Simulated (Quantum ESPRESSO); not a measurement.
Zn3CdS4, space group P-43m (No. 215):

```xyz
8
Lattice="5.5110 0.0000 0.0000 0.0000 5.5110 0.0000 0.0000 0.0000 5.5110" Properties=species:S:1:pos:R:3 pbc="T T T"
Zn     0.0000     2.7555     2.7555
Zn     2.7555     0.0000     2.7555
Zn     2.7555     2.7555     0.0000
Cd     0.0000     0.0000     0.0000
S      1.4476     1.4476     1.4476
S      1.4476     4.0634     4.0634
S      4.0634     4.0634     1.4476
S      4.0634     1.4476     4.0634
```
The cell comes from the Materials Project (a computed structure). It is Zn3CdS4 in P-43m; whether this form has been observed was not checked. Stability against distortions was not tested.

```csv
site,Wyckoff letter,site symmetry
Zn,c,-42m
Cd,a,-43m
S,e,3m
```

Cores are frozen. Against all-electron runs on small test molecules, this scheme's |Vzz| missed by +4 % on Zn, −3 % on S.

Problem. Where does symmetry force the field gradient to vanish or to be axial, and what does PBE PAW (JTH datasets; density from pw.x of a modified build of Quantum ESPRESSO, gradients reconstructed from it by a script) give?

Solution. 
```json
[
 {"site": "Zn", "by symmetry": "axial, η = 0 (an axis of order 3 or more)", "Vzz (a.u.)": "-0.155", "η_Q": "0.00"},
 {"site": "Cd", "by symmetry": "vanishes (cubic site)", "Vzz (a.u.)": "0", "η_Q": "–"},
 {"site": "S", "by symmetry": "axial, η = 0 (an axis of order 3 or more)", "Vzz (a.u.)": "-0.166", "η_Q": "0.00"}
]
```
